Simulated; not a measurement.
Hf (bcc (W type)), relaxed with PBE+D3(BJ) (plane waves, PAW): a = b = c = 3.5047 Å, α = β = γ = 90.00°.

```
Item                  Result
--------------------  ------
B₀ by P(V) fit (GPa)     106
```

### Question
The same phase is relaxed and computed with PBE in the same code. What are the cell and these values now?

### Answer
a = b = c = 3.5445 Å, α = β = γ = 90.00°.

- B₀ by P(V) fit (GPa) = 101

Not the usual ambient phase: Hf, bcc (W type). Unstable at this level: Hf, bcc (W type) with PBE+D3(BJ); Hf, bcc (W type) with PBE. All cells were relaxed under the symmetry of their starts (and spin orders); stability against distortions was not tested throughout. Rows with no word on spin ran without spin polarisation. Scalar-relativistic: spin–orbit coupling is off unless named, which matters more the heavier the elements.

Potentials: the later of the program's two PAW sets.

The program is a plane-wave DFT code.
